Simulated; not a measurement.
Unnamed-code input:

Unnamed-code input:
```yaml
crystal:
  lattice:
    - [5.7759666938, 0.0, 0.0]
    - [0.0, 5.7759666938, 0.0]
    - [0.0, 0.0, 5.7759666938]
  atoms:
    - { symbol: N, position: [0.0546257745, 0.0546257745, 0.0546257745] }
    - { symbol: N, position: [0.9453742255, 0.9453742255, 0.9453742255] }
    - { symbol: N, position: [0.4453742255, 0.9453742255, 0.5546257745] }
    - { symbol: N, position: [0.5546257745, 0.0546257745, 0.4453742255] }
    - { symbol: N, position: [0.5546257745, 0.4453742255, 0.9453742255] }
    - { symbol: N, position: [0.4453742255, 0.5546257745, 0.0546257745] }
    - { symbol: N, position: [0.9453742255, 0.5546257745, 0.4453742255] }
    - { symbol: N, position: [0.0546257745, 0.4453742255, 0.5546257745] }
kpoints:
  mp_grid: { grid: [5, 5, 5] }
  band_path:
    path:
      - [[0.0, 0.0, 0.0], [0.0, 0.5, 0.0], [0.5, 0.5, 0.0], [0.0, 0.0, 0.0], [0.5, 0.5, 0.5], [0.0, 0.5, 0.0]]  # Γ-X-M-Γ-R-X
      - [[0.5, 0.5, 0.5], [0.5, 0.5, 0.0], [0.5, 0.0, 0.0]]  # R-M-X_1
      - [VBM, CBM]
    npoints: 16
hamiltonian:
  xc: r2scan
  pseudopotentials: { kind: paw }
scf:
  n_extra_bands: 16
  convergence: { dr2_threshold: 0.0000000001 }
  occupations: { method: fixed }
checkpoint: { write: static.run }
output:
  forces: true
  stress: true
  eigenvalues: true
  cutoff_correction: 700 eV
  dos:
    e_range: [-15.0, 12.0]
    de: 0.05
    nscf_kmesh: { grid: [7, 7, 7] }
    projected: { site_lists: { cell: [N] } }
```

Output (shortened):

```
Pseudopotentials: kind: paw
Pseudopotential: N, paw, valence charge 5
Functional definition: r2SCAN
Crystal: 8 atoms, lattice volume = 192.697 Å³
Basis set: ecut = 500 eV, 4945 PW (Γ), exchange–correlation on 180×180×180 points (64 copies of the dense FFT grid, shifted against one another)
Bands: 36, of which v1, the nominal top of the filled ones, is band 20 counted from 1 (19 counted from 0)
Symmetry: 24 space group operations
Space group: Pa-3 (ITA 205), of the structure as read, at distance tolerance 5.8e-5 Å
k-points: 11 of 125
PAW frozen core: N, regenerated for the run's functional
Initial wavefunctions: pseudopotential atomic-orbital guess
Eigensolver: davidson
Functional: x = r2scan, c = r2scan; τ floored in thin density (d = 2e-4 eV/Å³)
SCF iter   1: F=—  HF=-3078.552403 eV  |F-HF|=—  |Δ(HF+E_count)|=         —  Δρ=7.90e-3  dr2=6.18e-2  dr2_τ=1.78e0  ethr=1.77e-3  ⟨swp⟩=4.0  Hψ=1470  notcnv=0  defer=88
all-band conjugate gradients solve this SCF's bands
preconditioner: auto → Resta (q_TF=auto, 2.099 Å⁻¹)
SCF iter   2: F=—  HF=-3078.621388 eV  |F-HF|=—  |Δ(HF+E_count)|=   6.90e-2  Δρ=3.79e-3  dr2=1.05e-2  dr2_τ=1.64e-3  ethr=1.55e-4  ⟨swp⟩=2.0  Hψ=702  notcnv=0  defer=134
SCF iter   3: F=—  HF=-3078.623255 eV  |F-HF|=—  |Δ(HF+E_count)|=   1.87e-3  Δρ=6.44e-4  dr2=3.11e-4  dr2_τ=1.04e-4  ethr=2.62e-5  ⟨swp⟩=2.0  Hψ=515  notcnv=0  defer=146
SCF iter   4: F=—  HF=-3078.623531 eV  |F-HF|=—  |Δ(HF+E_count)|=   2.77e-4  Δρ=1.88e-4  dr2=2.88e-5  dr2_τ=6.49e-6  ethr=7.76e-7  ⟨swp⟩=2.0  Hψ=510  notcnv=0  defer=151
SCF iter   5: F=—  HF=-3078.623552 eV  |F-HF|=—  |Δ(HF+E_count)|=   2.07e-5  Δρ=2.74e-5  dr2=8.51e-7  dr2_τ=5.73e-8  ethr=7.19e-8  ⟨swp⟩=2.0  Hψ=485  notcnv=0  defer=88
SCF iter   6: F=—  HF=-3078.623496 eV  |F-HF|=—  |Δ(HF+E_count)|=   5.65e-5  Δρ=4.75e-6  dr2=1.26e-8  dr2_τ=3.62e-9  ethr=2.13e-9  ⟨swp⟩=2.0  Hψ=492  notcnv=0  defer=87
SCF iter   7: F=—  HF=-3078.623496 eV  |F-HF|=—  |Δ(HF+E_count)|=   1.45e-8  Δρ=1.58e-6  dr2=1.50e-9  dr2_τ=2.25e-10  ethr=3.14e-11  ⟨swp⟩=2.0  Hψ=485  notcnv=0  defer=87
SCF iter   8: F=-3078.623496 eV  HF=-3078.623496 eV  |F-HF|=4.55e-12  |Δ(HF+E_count)|=   1.95e-9  Δρ=1.63e-7  dr2=1.38e-11  dr2_τ=3.19e-12  ethr=1.00e-12  ⟨swp⟩=10.5  Hψ=2561  notcnv=0
SCF 1 converged in 8 iterations: F = -3078.623496 eV  dr2 = 1.38e-11
NSCF: frozen V_eff on 24 k-points
NSCF: frozen V_eff on 24 k-points
NSCF: frozen V_eff on 24 k-points
NSCF: frozen V_eff on 24 k-points
NSCF: frozen V_eff on 14 k-points
NSCF: frozen V_eff on 10 k-points
NSCF: frozen V_eff on 10 k-points
NSCF: frozen V_eff on 3 k-points
NSCF: frozen V_eff on 131 k-points
NSCF: frozen V_eff on 24 k-points
SCF converged after 8 iterations
Free energy (F): -3078.623496 eV
Harris-Foulkes:  -3078.623496 eV  (|F-HF|=4.55e-12)
Internal energy: -3078.623496 eV  (E = F + TS)
E sigma→0 (E₀):  -3078.623496 eV
Estimated correction to a cutoff of 700 eV: -0.028652 eV
Fermi energy:    -6.482656 eV
--- Per-component energies (eV) ---
  E_band       = -466.180921
  E_kinetic    = 1005.522096
  E_local      = -3073.634832  (includes V_loc(G=0)·N_el)
  E_nonlocal   = 380.823031
  E_hartree    = 993.483265
  E_xc         = -454.633842
  E_vxc        = -653.941991  (∫ρ·V_xc dr)
  E_paw        = -1031.915861  (= ΣΔE_a)
  E_vpaw       = -157.999439  (= ΣTr[D̂ρ^β])
  E_aug_tail   = 0.000139  (compensation charges beyond the density's cutoff)
  E_vtau       = 46.083489  (kinetic-family band-sum trace: ∫τ·v_τ [+ j·A + Jᵃ·Aᵃ] dr)
  E_ewald      = -898.030974
  E_core_change = -0.236517  (= ΣΔE_core)
  E_smearing   =  0.000000  (= −TS)
  E_closure    = 0.000000  (closes the sum)
  Σ components = -3078.623496   (vs F -3078.623496, Δ=0.00e0)
  [band-id]    e_kinetic+e_local+e_nonlocal+2·e_hartree+e_vxc+e_vpaw+e_augmentation_tail+e_vtau = -466.180978   (vs E_band -466.180921, Δ=-5.67e-5)
--- Forces (eV/Å), atoms counted from 1 ---
  atom   1  N     -0.00159798    -0.00159798    -0.00159798
  atom   2  N      0.00159798     0.00159798     0.00159798
  atom   3  N      0.00159798     0.00159798    -0.00159798
  atom   4  N     -0.00159798    -0.00159798     0.00159798
  atom   5  N     -0.00159798     0.00159798     0.00159798
  atom   6  N      0.00159798    -0.00159798    -0.00159798
  atom   7  N      0.00159798    -0.00159798     0.00159798
  atom   8  N     -0.00159798     0.00159798    -0.00159798
  max |Σ_I F_I| component: 8.67e-19 eV/Å
--- Stress (GPa, compression-positive) ---
       -0.001685       0.000000       0.000000
        0.000000      -0.001685       0.000000
        0.000000       0.000000      -0.001685
  P = ⅓ Tr σ = -0.0017 GPa (-0.017 kbar)
  The stress holds the Pulay correction. Without it, at fixed plane waves, as pw.x and ABINIT print it: P = -0.0624 GPa
  The stress includes an estimate of the error left by incomplete SCF convergence (largest component 0.0000 GPa).
--- Band table (eV; the first three rows and the last of 11) ---
  k-point 0: bands = ["-25.6345", "-25.5919", "-25.5919", "-25.5919", "-10.2147", "-10.2147", "-10.2147", "-10.0916", "-8.0570", "-8.0570", "-8.0570", "-7.8919", "-7.8919", "-7.7523", "-7.7523", "-7.7523", "-7.2157", "-6.4988", "-6.4988", "-6.4988", "1.7969", "1.7969", "1.7969", "2.5931", "2.5931", "2.5931", "2.8549", "2.8549", "5.4856", "8.4131", "8.4131", "8.4131", "9.1875", "9.1875", "9.1875", "9.7783"]
  k-point 1: bands = ["-25.6304", "-25.5959", "-25.5918", "-25.5918", "-10.2125", "-10.2120", "-10.2026", "-10.1031", "-8.0664", "-8.0482", "-8.0470", "-7.9132", "-7.8820", "-7.8269", "-7.7753", "-7.7686", "-7.0840", "-6.5369", "-6.4927", "-6.4925", "1.8623", "1.8686", "1.9084", "2.5584", "2.5663", "2.6188", "2.7759", "2.8306", "5.5746", "7.5522", "8.3508", "8.5202", "9.0624", "9.2428", "9.4677", "9.5351"]
  k-point 2: bands = ["-25.6197", "-25.6066", "-25.5918", "-25.5918", "-10.2087", "-10.2082", "-10.1715", "-10.1335", "-8.0751", "-8.0556", "-8.0148", "-7.9636", "-7.8764", "-7.8522", "-7.8312", "-7.8087", "-6.8517", "-6.6554", "-6.4829", "-6.4827", "1.9947", "2.0042", "2.1963", "2.4848", "2.4959", "2.5346", "2.6854", "2.7663", "5.9171", "6.5913", "8.3611", "8.6496", "8.8042", "9.1841", "9.2386", "9.2494"]
  k-point 10: bands = ["-25.6053", "-25.6012", "-25.6012", "-25.6012", "-10.2054", "-10.2054", "-10.2025", "-10.1938", "-8.0809", "-8.0477", "-8.0471", "-8.0471", "-7.7781", "-7.7781", "-7.7519", "-7.7519", "-6.6952", "-6.6402", "-6.6402", "-6.6343", "2.3066", "2.3783", "2.3783", "2.3892", "2.5103", "2.5103", "2.5695", "2.5695", "6.6915", "7.0935", "7.0935", "7.2281", "8.2990", "8.4513", "8.4513", "8.8062"]
  band table: 36 of 36 bands, residual norms ≤ 1.0e-3 eV
```

Cost: very roughly 110 core-seconds on shared cores.

The cell was relaxed with r²SCAN under the symmetry of its start. The substance is a gas or liquid at ambient conditions; this is its low-temperature solid. A crystal of weakly bound molecules computed without a dispersion correction: the cell and the soft elastic constants depend strongly on that.

Potentials: the later of the program's two PAW sets.

The unnamed code is a plane-wave DFT program.
